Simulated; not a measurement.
CdTe (zinc blende, space group No. 216) under volume change, DFT-LDA with PAW potentials, scaled uniformly.

```csv
V (Å³/atom),E − E(relaxed) (meV/atom),P (GPa),gap on the k-mesh (eV)
29.940,46.1,5.46,0.90
30.927,19.3,3.32,0.80
31.914,4.5,1.51,0.71
32.902,0.0,0.00,0.61
33.889,4.0,-1.27,0.52
34.876,15.3,-2.34,0.44
35.863,32.5,-3.24,0.36
```

### Question
What does a third-order Birch–Murnaghan fit give for V₀, B₀ and B′?

### Answer
V₀ = 32.90 Å³/atom, B₀ = 46.2 GPa, B′ = 4.8.

### Question
How does the gap respond to pressure near equilibrium?

### Answer
dE_g/d ln V ≈ -3.0 eV, so dE_g/dP = −(dE_g/d ln V)/B₀ ≈ 65 meV/GPa (for the gap sampled on this mesh).

Space group F-43m (zinc blende). The LDA relaxation kept the symmetry of its start; of distortions, only those at the zone centre were tested. Spin–orbit coupling is left out wherever it is not named.

Potentials: the later of the program's two PAW sets.
